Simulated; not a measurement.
Calculated with an electronic-structure code: Rb₅Bi, settings compared

The command:

```bash
dft run input.yaml --threads 1 --pin off --max-ram 2560MiB --backend cpu --events-out ev --progress --plain --runs-dir out
```

input.yaml:

```yaml
crystal:
  lattice:
    - [3.740651, 6.478993, 0.0]
    - [-3.740651, 6.478993, 0.0]
    - [0.0, 0.0, 5.805579]
  atoms:
    - { symbol: Bi, position: [0.0, 0.0, 0.0] }
    - { symbol: Rb, position: [0.5, 0.5, 0.5] }
    - { symbol: Rb, position: [0.5, 0.0, 0.5] }
    - { symbol: Rb, position: [0.0, 0.5, 0.5] }
    - { symbol: Rb, position: [0.3333, 0.3334, 0.0] }
    - { symbol: Rb, position: [0.6666, 0.6667, 0.0] }
  symmetry: { tolerance: 0.0003 }
kpoints:
  mp_grid: { grid: [3, 3, 3], shift: [0, 0, 0] }
magnetization:
  spin_polarized: false
scf:
  occupations: { method: methfessel_paxton, width: 0.0855 }
hamiltonian:
  pseudopotentials: { kind: paw }
  xc: pbe
basis:
  ecutwfc: 420
output:
  forces: true
  stress: true
  eigenvalues: true
```

Origin of the cell: a known structure type with other elements, at an estimated volume, so it need not be a known compound.

Output of this run (shortened):

```
Warning: the atoms were moved onto the symmetric positions of the space group found under crystal.symmetry.tolerance 3.0e-4 (fractional; no operation is sought that the atoms, as they stand i […]
Pseudopotentials: kind: paw
Pseudopotential: Bi, paw, valence charge 15, recommended cutoff 420 eV (normal), Bi.paw
Pseudopotential: Rb, paw, valence charge 9, recommended cutoff 420 eV (normal), Rb.paw
Functional definition: PBE
  exchange = pbe_x(kappa = kappa, mu = beta*pi^2/3)
  correlation = pbe_c(beta = beta)
Crystal: 6 atoms, lattice volume = 281.404 Å³
Basis set: ecut = 420 eV, 5527 PW (Γ), exchange–correlation on 108×108×80 points (8 copies of the dense FFT grid, shifted against one another)
Bands: 36, of which v1, the nominal top of the filled ones, is band 30 counted from 1 (29 counted from 0)
Symmetry: 24 space group operations
Space group: P6/mmm (ITA 191), of the structure as read, at distance tolerance 2.0e-3 Å
[… 5 lines left out …]
Initial density: superposition of atomic densities (neutral atoms: chi_scale 0, normalization atom), corrected by the library's trained network
Functional: x = pbe(κ = 0.804, μ = 0.219515), c = pbe(β = 0.066725)
SCF iter   1: F=—  HF=-28730.592082 eV  Δρ=2.57e-3  dr2=5.96e-2
SCF iter   2: F=—  HF=-28730.585566 eV  S|Δr|=    0.00e0  Δρ=1.45e-3  dr2=1.56e-2
SCF iter   3: F=—  HF=-28730.584066 eV  S|Δr|=    0.00e0  Δρ=4.40e-4  dr2=1.25e-3
SCF iter   4: F=—  HF=-28730.584160 eV  S|Δr|=    0.00e0  Δρ=1.31e-4  dr2=6.62e-5
SCF iter   5: F=—  HF=-28730.584071 eV  S|Δr|=    0.00e0  Δρ=3.27e-5  dr2=5.55e-6
SCF iter   6: F=—  HF=-28730.584075 eV  S|Δr|=    0.00e0  Δρ=9.00e-6  dr2=6.05e-7
SCF iter   7: F=-28730.584076 eV  HF=-28730.584076 eV  S|Δr|=    0.00e0  Δρ=2.76e-6  dr2=7.49e-8
SCF 1 converged in 7 iterations: F = -28730.584076 eV  dr2 = 7.49e-8
SCF converged after 7 iterations
Stability not checked: this state was not tested for a lower state beside it, because cold or Methfessel-Paxton smearing, or corrected tetrahedra, fill the levels in a way that the test cannot read (fill_not_monotonic; […]
Free energy (F): -28730.584076 eV
Harris-Foulkes:  -28730.584076 eV  (|F-HF|=1.83e-8)
Internal energy: -28730.589324 eV  (E = F + TS)
E sigma→0 (E₀):  -28730.585388 eV
Entropy (-TS):   0.005248 eV (0.875 meV/atom)
Fermi energy:    5.984361 eV
--- Per-component energies (eV) ---
  E_band       = -591.516737
  E_kinetic    = 1265.737130
  E_local      = -4728.548469  (includes V_loc(G=0)·N_el)
  E_nonlocal   = 1427.976316
  E_hartree    = 1371.140740
  E_xc         = -802.611127
  E_vxc        = -827.087081  (∫ρ·V_xc dr)
  E_paw        = -23754.200557  (= ΣΔE_a)
  E_vpaw       = -471.874440  (= ΣTr[D̂ρ^β])
  E_aug_tail   = -0.000443  (compensation charges beyond the density's cutoff)
  E_ewald      = -3510.082914
  E_smearing   = 0.005248  (= −TS)
  Σ components = -28730.584076   (vs F -28730.584076, Δ=0.00e0)
--- Forces (eV/Å), atoms counted from 1 ---
  atom   1  Bi    -0.000000     0.000000     0.000000
  atom   2  Rb    -0.000000    -0.000000     0.000000
  atom   3  Rb     0.000000    -0.000000     0.000000
  atom   4  Rb     0.000000    -0.000000     0.000000
  atom   5  Rb     0.000000     0.000000    -0.000000
  atom   6  Rb    -0.000000    -0.000000     0.000000
  max |Σ_I F_I| component: 2.31e-18 eV/Å
--- Stress (GPa, compression-positive) ---
        1.319309       0.000000      -0.000000
       -0.000000       1.319309      -0.000000
       -0.000000      -0.000000       5.555133
  P = ⅓ Tr σ = 2.7313 GPa (27.313 kbar)
```

The same input was run again with these changes:

1. `hamiltonian.dispersion` default → d4
2. `basis.ecutrho_ratio` default → 12; `accuracy` default → low; `scf.n_extra_bands` default → 32
3. `scf.lower_state_search` default → standard; `accuracy` default → medium
4. `hamiltonian.hubbard` default → { sites: [{ species: Rb, l: p, u_eff: 40.0 }] }; `scf.max_iter` default → 80

| run | end | SCF iterations | P (GPa) | max force component (eV/Å) | moment (μB) | ΔE(σ→0) (meV/atom) |
| --- | --- | --- | --- | --- | --- | --- |
| base | converged | 7 | 2.73 | 0.000 | – | 0 |
| 1 | converged | 7 | 2.41 | 0.000 | – | – |
| 2 | converged | 7 | 2.73 | 0.000 | – | 0.00 |
| 3 | converged | 7 | 2.73 | 0.000 | – | 0.00 |
| 4 | converged | 11 | 10.51 | 0.000 | – | – |

Energies are compared only where functional, datasets, charge and starting cell are the same.

Not properties of the system: run 4 (an enormous U).

Caveats of the base run: no spin-orbit coupling, though heavy elements are present; the k mesh is coarse if the cell is a metal.

The base run took 2.4 s of wall time on 1 CPU thread(s) of a shared host, from the program's own first density.
